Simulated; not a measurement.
A run. Input:

Input:
```yaml
crystal:
  lattice:
    - [5.9665, 0.0, 0.0]
    - [0.0, 5.9665, 0.0]
    - [0.0, 0.0, 5.9665]
  atoms:
    - { symbol: Pt, position: [0.0, 0.0, 0.0] }
    - { symbol: Pt, position: [0.5, 0.0, 0.5] }
    - { symbol: Pt, position: [0.5, 0.5, 0.0] }
    - { symbol: Pt, position: [0.0, 0.5, 0.5] }
    - { symbol: As, position: [0.383, 0.383, 0.383] }
    - { symbol: As, position: [0.117, 0.617, 0.883] }
    - { symbol: As, position: [0.883, 0.117, 0.617] }
    - { symbol: As, position: [0.617, 0.883, 0.117] }
    - { symbol: As, position: [0.617, 0.617, 0.617] }
    - { symbol: As, position: [0.883, 0.383, 0.117] }
    - { symbol: As, position: [0.117, 0.883, 0.383] }
    - { symbol: As, position: [0.383, 0.117, 0.883] }
kpoints:
  mp_grid: { grid: [4, 4, 4] }
basis: { xc_grid: 2 }
hamiltonian:
  xc: pbesol
  pseudopotentials: { kind: paw }
scf:
  occupations: { method: gaussian, width: 0.05 }
relax:
  f_tol: 0.02
  max_steps: 150
  cell: {}
output: { eigenvalues: true }
```

Output (shortened):

```
Pseudopotential: Pt, paw, valence charge 18
Pseudopotential: As, paw, valence charge 15
Functional definition: PBEsol
Crystal: 12 atoms, lattice volume = 212.402 Å³
Basis set: ecut = 420 eV, 4139 PW (Γ), exchange–correlation on 80×80×80 points (8 copies of the dense FFT grid, shifted against one another)
Bands: 116, of which v1, the nominal top of the filled ones, is band 96 counted from 1 (95 counted from 0)
Symmetry: 24 space group operations
Space group: Pa-3 (ITA 205), of the structure as read, at distance tolerance 6.0e-5 Å
k-points: 11 of 64
SCF iter   1: F=—  HF=-88046.103141 eV  |F-HF|=—  |Δ(HF+E_count)|=         —  Δρ=5.96e-3  dr2=1.04e-1  ethr=1.77e-3  ⟨swp⟩=5.7  Hψ=4334  notcnv=0  defer=8
preconditioner: auto → Resta (q_TF=auto, 2.683 Å⁻¹)
SCF iter   2: F=—  HF=-88046.088114 eV  |F-HF|=—  |Δ(HF+E_count)|=   1.50e-2  Δρ=2.72e-3  dr2=2.11e-2  ethr=5.42e-5  ⟨swp⟩=2.4  Hψ=1717  notcnv=0  defer=51
SCF iter   3: F=—  HF=-88046.084075 eV  |F-HF|=—  |Δ(HF+E_count)|=   4.04e-3  Δρ=5.61e-4  dr2=4.31e-4  ethr=1.10e-5  ⟨swp⟩=2.0  Hψ=1447  notcnv=0  defer=51
SCF iter   4: F=—  HF=-88046.083985 eV  |F-HF|=—  |Δ(HF+E_count)|=   9.06e-5  Δρ=1.72e-4  dr2=6.35e-5  ethr=2.25e-7  ⟨swp⟩=2.5  Hψ=2178  notcnv=0  defer=51
SCF iter   5: F=—  HF=-88046.083878 eV  |F-HF|=—  |Δ(HF+E_count)|=   1.07e-4  Δρ=4.17e-5  dr2=3.75e-6  ethr=3.31e-8  ⟨swp⟩=2.0  Hψ=1991  notcnv=0  defer=51
SCF iter   6: F=—  HF=-88046.083878 eV  |F-HF|=—  |Δ(HF+E_count)|=   1.39e-7  Δρ=1.15e-5  dr2=2.19e-7  ethr=1.95e-9  ⟨swp⟩=3.0  Hψ=2168  notcnv=0  defer=51
SCF iter   7: F=-88046.083878 eV  HF=-88046.083878 eV  |F-HF|=2.12e-9  |Δ(HF+E_count)|=  6.40e-10  Δρ=2.59e-6  dr2=1.51e-8  ethr=5.21e-11  ⟨swp⟩=8.2  Hψ=5001  notcnv=0
SCF 1 converged in 7 iterations: F = -88046.083878 eV  dr2 = 1.51e-8
relax step   1: F+E_penalty+E_count = -88046.08387788 eV  Δ(F+E_penalty+E_count) = +0.000e0 eV  max|allowed force component| = 1.206e-2 eV/Å  Δτ_max = 0.0000 Å  P = +1.091 GPa  Ω = 212.402 Å³  (7 SCF iters, dr2 threshold 1.00e-7 eV, accepted)
Crystal: 12 atoms, lattice volume = 214.804 Å³
Basis set: ecut = 420 eV, 4169 PW (Γ), exchange–correlation on 80×80×80 points (8 copies of the dense FFT grid, shifted against one another)
iter 1 solved again at ethr=2.31e-6 eV; its pass at ethr=3.10e-3 eV (dr2=4.44e-3 eV) is discarded
SCF iter   1: F=—  HF=-88046.087514 eV  |F-HF|=—  |Δ(HF+E_count)|=         —  Δρ=1.36e-3  dr2=6.01e-3  ethr=2.31e-6  ⟨swp⟩=2.0  Hψ=5268  notcnv=0
preconditioner: auto → Resta (q_TF=auto, 2.678 Å⁻¹)
SCF iter   2: F=—  HF=-88046.086642 eV  |F-HF|=—  |Δ(HF+E_count)|=   8.72e-4  Δρ=6.90e-4  dr2=1.45e-3  ethr=2.31e-6  ⟨swp⟩=1.4  Hψ=1298  notcnv=0
SCF iter   3: F=—  HF=-88046.086384 eV  |F-HF|=—  |Δ(HF+E_count)|=   2.58e-4  Δρ=1.28e-4  dr2=4.33e-5  ethr=7.54e-7  ⟨swp⟩=2.1  Hψ=1447  notcnv=0
SCF iter   4: F=—  HF=-88046.086277 eV  |F-HF|=—  |Δ(HF+E_count)|=   1.07e-4  Δρ=3.84e-5  dr2=3.08e-6  ethr=2.26e-8  ⟨swp⟩=2.0  Hψ=2156  notcnv=0
iter 5 did not close the SCF: its close was put off for the readings that it lacked (scf_convergence_deferred on its scf_iter line)
SCF iter   5: F=-88046.086275 eV  HF=-88046.086275 eV  |F-HF|=1.05e-8  |Δ(HF+E_count)|=   1.76e-6  Δρ=1.50e-5  dr2=4.22e-7  ethr=1.61e-9  ⟨swp⟩=2.0  Hψ=2154  notcnv=0
SCF iter   6: F=-88046.086275 eV  HF=-88046.086275 eV  |F-HF|=2.52e-9  |Δ(HF+E_count)|=   4.38e-8  Δρ=2.13e-6  dr2=1.15e-8  ethr=2.20e-10  ⟨swp⟩=2.0  Hψ=3584  notcnv=0
SCF 2 converged in 6 iterations: F = -88046.086275 eV  dr2 = 1.15e-8
relax step   2: F+E_penalty+E_count = -88046.08627542 eV  Δ(F+E_penalty+E_count) = -2.398e-3 eV  max|allowed force component| = 1.623e-2 eV/Å  Δτ_max = 0.0032 Å  P = -0.655 GPa  Ω = 214.804 Å³  energy of the carried Pulay correction = -6.188e-4 eV  (6 SCF …
Crystal: 12 atoms, lattice volume = 213.891 Å³
iter 1 solved again at ethr=3.57e-7 eV; its pass at ethr=3.10e-3 eV (dr2=6.85e-4 eV) is discarded
SCF iter   1: F=—  HF=-88046.088849 eV  |F-HF|=—  |Δ(HF+E_count)|=         —  Δρ=5.18e-4  dr2=8.42e-4  ethr=3.57e-7  ⟨swp⟩=2.0  Hψ=4851  notcnv=0
preconditioner: auto → Resta (q_TF=auto, 2.680 Å⁻¹)
SCF iter   2: F=—  HF=-88046.088641 eV  |F-HF|=—  |Δ(HF+E_count)|=   2.07e-4  Δρ=2.61e-4  dr2=2.00e-4  ethr=3.57e-7  ⟨swp⟩=1.3  Hψ=1285  notcnv=0
SCF iter   3: F=—  HF=-88046.088605 eV  |F-HF|=—  |Δ(HF+E_count)|=   3.65e-5  Δρ=4.80e-5  dr2=6.10e-6  ethr=1.04e-7  ⟨swp⟩=2.0  Hψ=1415  notcnv=0
iter 4 did not close the SCF: its close was put off for the readings that it lacked (scf_convergence_deferred on its scf_iter line)
SCF iter   4: F=-88046.088603 eV  HF=-88046.088603 eV  |F-HF|=4.72e-7  |Δ(HF+E_count)|=   1.68e-6  Δρ=1.36e-5  dr2=3.82e-7  ethr=3.18e-9  ⟨swp⟩=2.0  Hψ=2156  notcnv=0
iter 5 did not close the SCF: its close was put off for the readings that it lacked (scf_convergence_deferred on its scf_iter line)
SCF iter   5: F=-88046.088603 eV  HF=-88046.088603 eV  |F-HF|=2.12e-9  |Δ(HF+E_count)|=   2.43e-7  Δρ=5.60e-6  dr2=5.75e-8  ethr=1.99e-10  ⟨swp⟩=2.0  Hψ=2148  notcnv=0
SCF iter   6: F=-88046.088603 eV  HF=-88046.088603 eV  |F-HF|=8.73e-11  |Δ(HF+E_count)|=   4.77e-9  Δρ=7.89e-7  dr2=1.40e-9  ethr=3.00e-11  ⟨swp⟩=1.0  Hψ=3036  notcnv=0
SCF 3 converged in 6 iterations: F = -88046.088603 eV  dr2 = 1.40e-9
relax step   3: F+E_penalty+E_count = -88046.08860292 eV  Δ(F+E_penalty+E_count) = -2.328e-3 eV  max|allowed force component| = 2.852e-4 eV/Å  Δτ_max = 0.0017 Å  P = -0.009 GPa  Ω = 213.891 Å³  energy of the carried Pulay correction = -3.843e-4 eV  (6 SCF …
Crystal: 12 atoms, lattice volume = 213.891 Å³
iter 1 solved again at ethr=4.86e-8 eV; its pass at ethr=3.10e-3 eV (dr2=9.33e-5 eV) is discarded
SCF iter   1: F=—  HF=-88046.088979 eV  |F-HF|=—  |Δ(HF+E_count)|=         —  Δρ=1.49e-5  dr2=3.37e-8  ethr=4.86e-8  ⟨swp⟩=3.0  Hψ=7649  notcnv=0
preconditioner: auto → Resta (q_TF=auto, 2.680 Å⁻¹)
SCF iter   2: F=—  HF=-88046.088894 eV  |F-HF|=—  |Δ(HF+E_count)|=   8.53e-5  Δρ=7.68e-6  dr2=1.24e-8  ethr=1.75e-11  ⟨swp⟩=3.0  Hψ=2633  notcnv=0
SCF iter   3: F=—  HF=-88046.088894 eV  |F-HF|=—  |Δ(HF+E_count)|=   1.42e-7  Δρ=1.91e-6  dr2=1.27e-9  ethr=6.46e-12  ⟨swp⟩=2.0  Hψ=1320  notcnv=0
iter 4 did not close the SCF: its close was put off for the readings that it lacked (scf_convergence_deferred on its scf_iter line)
SCF iter   4: F=-88046.088894 eV  HF=-88046.088894 eV  |F-HF|=1.16e-10  |Δ(HF+E_count)|=   7.80e-9  Δρ=2.69e-7  dr2=6.86e-11  ethr=1.00e-12  ⟨swp⟩=2.9  Hψ=2335  notcnv=0
iter 5 did not close the SCF: its close was put off for the readings that it lacked (scf_convergence_deferred on its scf_iter line)
SCF iter   5: F=-88046.088894 eV  HF=-88046.088894 eV  |F-HF|=1.46e-11  |Δ(HF+E_count)|=  1.16e-10  Δρ=6.70e-8  dr2=1.04e-11  ethr=1.00e-12  ⟨swp⟩=1.0  Hψ=1276  notcnv=0
iter 6 did not close the SCF: its close was put off for the readings that it lacked (scf_convergence_deferred on its scf_iter line)
SCF iter   6: F=-88046.088894 eV  HF=-88046.088894 eV  |F-HF|=0.00e0  |Δ(HF+E_count)|=    0.00e0  Δρ=1.50e-8  dr2=5.25e-13  ethr=1.00e-12  ⟨swp⟩=1.0  Hψ=1276  notcnv=0
iter 7 did not close the SCF: its close was put off for the readings that it lacked (scf_convergence_deferred on its scf_iter line)
SCF iter   7: F=-88046.088894 eV  HF=-88046.088894 eV  |F-HF|=2.91e-11  |Δ(HF+E_count)|=    0.00e0  Δρ=2.02e-9  dr2=5.79e-15  ethr=1.00e-12  ⟨swp⟩=1.0  Hψ=1276  notcnv=0
SCF iter   8: F=-88046.088894 eV  HF=-88046.088894 eV  |F-HF|=0.00e0  |Δ(HF+E_count)|=  1.46e-11  Δρ=4.95e-10  dr2=3.11e-16  ethr=1.00e-12  ⟨swp⟩=1.0  Hψ=2596  notcnv=0
SCF 4 converged in 8 iterations: F = -88046.088894 eV  dr2 = 3.11e-16
relax step   4: F+E_penalty+E_count = -88046.08889406 eV  Δ(F+E_penalty+E_count) = -2.911e-4 eV  max|allowed force component| = 2.859e-4 eV/Å  Δτ_max = 0.0000 Å  P = -0.008 GPa  Ω = 213.891 Å³  stress off target by 8.26e-3 GPa  SCF on the basis re-selected at …
basis re-selected at this cell: Δ(F+E_penalty+E_count) = -2.911e-4 eV, ΔP = +0.001 GPa vs the last step
the relaxation is at rest under the 24 symmetry operations that the run kept from its start: a minimum is not shown …
SCF converged after 8 iterations
Stability not checked: this state was not tested for a lower state beside it, because too few of the mixer's solves of this state at the end of the SCF gave a …
Free energy (F): -88046.088894 eV
Harris-Foulkes:  -88046.088894 eV  (|F-HF|=0.00e0)
Internal energy: -88046.088894 eV  (E = F + TS)
E sigma→0 (E₀):  -88046.088894 eV
Fermi energy:    15.051195 eV
--- Per-component energies (eV) ---
  E_band       = -2471.848172
  E_kinetic    = 3383.111979
  E_local      = -19450.842035  (includes V_loc(G=0)·N_el)
  E_nonlocal   = -4536.628390
  E_hartree    = 9655.974501
  E_xc         = -1677.866995
  E_vxc        = -1853.320148  (∫ρ·V_xc dr)
  E_paw        = -51614.715144  (= ΣΔE_a)
  E_vpaw       = 673.880679  (= ΣTr[D̂ρ^β])
  E_aug_tail   = 0.000740  (compensation charges beyond the density's cutoff)
  E_ewald      = -23814.002903
  E_core_change = 8.879354  (= ΣΔE_core)
  E_smearing   =  0.000000  (= −TS)
  E_closure    = 0.000000  (closes the sum)
  Σ components = -88046.088894   (vs F -88046.088894, Δ=0.00e0)
  [band-id]    e_kinetic+e_local+e_nonlocal+2·e_hartree+e_vxc+e_vpaw+e_augmentation_tail = -2471.848174   (vs E_band -2471.848172, Δ=-2.48e-6)
--- Forces (eV/Å), atoms counted from 1 ---
  atom   1  Pt     0.00000000     0.00000000     0.00000000
  atom   2  Pt     0.00000000     0.00000000     0.00000000
  atom   3  Pt     0.00000000     0.00000000     0.00000000
  atom   4  Pt     0.00000000     0.00000000     0.00000000
  atom   5  As    -0.00028591    -0.00028591    -0.00028591
  atom   6  As     0.00028591     0.00028591    -0.00028591
  atom   7  As    -0.00028591     0.00028591     0.00028591
  atom   8  As     0.00028591    -0.00028591     0.00028591
  atom   9  As     0.00028591     0.00028591     0.00028591
  atom  10  As    -0.00028591    -0.00028591     0.00028591
  atom  11  As     0.00028591    -0.00028591    -0.00028591
  atom  12  As    -0.00028591     0.00028591    -0.00028591
  max |Σ_I F_I| component: 1.03e-18 eV/Å
--- Stress (GPa, compression-positive) ---
       -0.008262       0.000000       0.000000
        0.000000      -0.008262       0.000000
        0.000000       0.000000      -0.008262
  P = ⅓ Tr σ = -0.0083 GPa (-0.083 kbar)
--- Band table (eV; the first three rows and the last of 11) ---
  k-point 0: bands = ["-84.1741", "-84.1740", "-84.1740", "-84.1740", "-38.3948", "-38.3948", "-38.3948", "-38.3937", "-38.3937", "-38.3933", "-38.3933", "-38.3933", "-38.2597", "-38.2594", "-38.2594", "-38.2594", "-20.8015", "-20.8015", "-20.8015", …
  k-point 1: bands = ["-84.1741", "-84.1741", "-84.1740", "-84.1740", "-38.3947", "-38.3947", "-38.3947", "-38.3938", "-38.3936", "-38.3934", "-38.3934", "-38.3933", "-38.2597", "-38.2594", "-38.2594", "-38.2594", "-20.8012", "-20.8012", "-20.8008", …
  k-point 2: bands = ["-84.1741", "-84.1741", "-84.1740", "-84.1740", "-38.3944", "-38.3944", "-38.3943", "-38.3943", "-38.3937", "-38.3937", "-38.3935", "-38.3935", "-38.2595", "-38.2595", "-38.2594", "-38.2594", "-20.8010", "-20.8010", "-20.7994", …
  k-point 10: bands = ["-84.1741", "-84.1741", "-84.1741", "-84.1741", "-38.3947", "-38.3947", "-38.3947", "-38.3947", "-38.3932", "-38.3932", "-38.3932", "-38.3932", "-38.2595", "-38.2595", "-38.2595", "-38.2595", "-20.7991", "-20.7991", "-20.7991", …
--- Relaxed structure (3 steps of the walk, 3 accepted, 1 SCFs on fresh bases) ---
  F+E_penalty+E_count = -88046.08889406 eV   max|allowed force component| = 2.859e-4 eV/Å   (the final SCF, on the basis selected at the relaxed cell)
  cell:  # Å, volume = 213.8906 Å³
    - [5.980404988771104, 0.0, 0.0]
    - [0.0, 5.980404988771104, 0.0]
    - [0.0, 0.0, 5.980404988771104]
  atoms:
    - { symbol: Pt, position: [0.0, 0.0, 0.0] }
    - { symbol: Pt, position: [0.49999999999999994, 0.0, 0.49999999999999994] }
    - { symbol: Pt, position: [0.49999999999999994, 0.49999999999999994, 0.0] }
    - { symbol: Pt, position: [0.0, 0.49999999999999994, 0.49999999999999994] }
    - { symbol: As, position: [0.3831443736512444, 0.3831443736512444, 0.3831443736512444] }
    - { symbol: As, position: [0.11685562634875557, 0.6168556263487556, 0.8831443736512443] }
    - { symbol: As, position: [0.8831443736512443, 0.11685562634875557, 0.6168556263487556] }
    - { symbol: As, position: [0.6168556263487556, 0.8831443736512443, 0.11685562634875557] }
    - { symbol: As, position: [0.6168556263487556, 0.6168556263487556, 0.6168556263487556] }
    - { symbol: As, position: [0.8831443736512443, 0.3831443736512444, 0.11685562634875557] }
    - { symbol: As, position: [0.11685562634875557, 0.8831443736512443, 0.3831443736512444] }
    - { symbol: As, position: [0.3831443736512444, 0.11685562634875557, 0.8831443736512443] }
```

Cost: very roughly 70 core-seconds on shared cores.

Symmetry was held in the PBEsol relaxation. The run is not spin-polarised. Spin–orbit coupling is left out wherever it is not named.

Potentials: the later of the program's two PAW sets.

The program is a plane-wave DFT code.
